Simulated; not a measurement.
TePd (Cmcm), relaxed with r²SCAN (plane waves, PAW): a = 3.8797 Å, b = 10.7301 Å, c = 3.9985 Å, α = β = γ = 90.00°.

| Item | Value |
|---|---|
| ΔH_f (eV/atom) | -0.23 |

The same phase is relaxed and computed with PBE in the same code. What are the cell and these values now?

a = 3.8554 Å, b = 10.6174 Å, c = 4.0961 Å, α = β = γ = 90.00°.

* **ΔH_f (eV/atom)**: -0.25

Typed or built starts, not in the databases checked: TePd, Cmcm (Te on 4c, Pd on 4c). All cells were relaxed under the symmetry of their starts (and spin orders); stability against distortions was not tested throughout. Rows with no word on spin ran without spin polarisation. Scalar-relativistic: spin–orbit coupling is off unless named, which matters more the heavier the elements.

Potentials: the later of the program's two PAW sets.

The program is a plane-wave DFT code.

Formation energies count from the lowest solids of the elements computed at the same level, not from gases.
